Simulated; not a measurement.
# MgGa$_{2}$O$_{4}$, first-principles data

MgGa$_{2}$O$_{4}$:
```cif
data_Ga16Mg8O32
_chemical_formula_sum 'Ga16 Mg8 O32'
_space_group_name_H-M_alt 'Fd-3m :1'
_space_group_IT_number 227
_space_group_name_Hall 'F 4d 2 3 -1d'
_cell_length_a 8.35996
_cell_length_b 8.35996
_cell_length_c 8.35996
_cell_angle_alpha 90.000
_cell_angle_beta 90.000
_cell_angle_gamma 90.000
loop_
_atom_site_label
_atom_site_type_symbol
_atom_site_symmetry_multiplicity
_atom_site_Wyckoff_symbol
_atom_site_fract_x
_atom_site_fract_y
_atom_site_fract_z
_atom_site_occupancy
Ga1 Ga 16 c 0.12500 0.12500 0.12500 1
Mg1 Mg 8 b 0.50000 0.50000 0.50000 1
O1 O 32 e 0.36375 0.36375 0.36375 1
```
(The calculation used a cell of 14 atoms; values per cell refer to that cell.)

Space group Fd-3m (No. 227), spinel; conventional cell a = 8.3600 Å, b = 8.3600 Å, c = 8.3600 Å, α = 90.00°, β = 90.00°, γ = 90.00°.

Method: plane-wave PAW PBEsol. The cell and atoms are relaxed at this level. Other levels are named where they apply.

Cell and energy:

```yaml
volume_per_atom: 10.43 Å³
density: 5.18 g/cm³
Formation energy from the elements (no fitted shifts): -2.17 eV/atom
```

Electronic structure:

```yaml
band_gap: 3.28 eV (smallest direct gap 3.28 eV)
valence_band_maximum: on the Γ–X line, 2 % of the way from Γ
conduction_band_minimum: at Γ
electron_effective_mass: 0.28 mₑ (isotropic)
Electron effective mass with spin–orbit coupling: 0.28 mₑ (isotropic)
HSE06 gap on the PBEsol cell: 5.07 eV
Gap with spin–orbit coupling: 3.28 eV
```

Mechanics:

```yaml
Bulk modulus (Birch–Murnaghan fit): 175 GPa
Pressure derivative B′: 4.4
Elastic constants (relaxed ions, GPa): C11 = 235, C12 = 145, C44 = 112
mechanical_stability: stable (all eigenvalues of C positive)
hill_bulk_and_shear_moduli: 175 and 77.8 GPa
Young's modulus: 203 GPa
Poisson's ratio: 0.31
debye_temperature_from_the_elastic_constants: 590 K
```

Dielectric response:

```yaml
Electronic dielectric constant ε∞ (DFPT): 3.74
Static dielectric constant ε0 (ions relaxed, cell fixed): 10.2
Born charges (a third of the trace): Ga +2.97, Mg +2.14, O -2.02 e
```

Phonons:

```yaml
Highest zone-centre frequency (without LO–TO term): 679 cm⁻¹
zone_centre_stability: no imaginary mode at Γ
```

The cell was relaxed with PBEsol under the symmetry of its start. The references are the lowest solids computed at this level, not always the standard phases (solids in place of the gases). Spin–orbit coupling is left out wherever it is not named.

Potentials: the later of the program's two PAW sets.
